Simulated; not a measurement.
ZnS:
```
CELL_PARAMETERS angstrom
      0.00000     2.64841     2.64841
      2.64841     0.00000     2.64841
      2.64841     2.64841     0.00000
ATOMIC_POSITIONS crystal
  Zn 0.00000 0.00000 0.00000
  S  0.75000 0.75000 0.75000
```

Tensor components refer to the Cartesian frame of this cell.

Question: Give the high-frequency dielectric tensor and the Born effective charge tensors of the independent atoms from DFPT, DFT-LDA with PAW potentials.

Answer: 
ε∞:
```
6.18  0.00  0.00
0.00  6.18  0.00
0.00  0.00  6.18
```
Z* of atom 1 (Zn), rows: field, columns: displacement, in e:
```
1.90  0.00  0.00
0.00  1.90  0.00
0.00  0.00  1.90
```
Z* of atom 2 (S), rows: field, columns: displacement, in e:
```
-1.90   0.00   0.00
 0.00  -1.90   0.00
 0.00   0.00  -1.90
```

Space group F-43m (zinc blende). The cell was relaxed with LDA under the symmetry of its start.

Potentials: the earlier of the program's two PAW sets. The files were generated under PBE; for other functionals the program regenerates the frozen cores, and for LDA and PBEsol the local potential too.
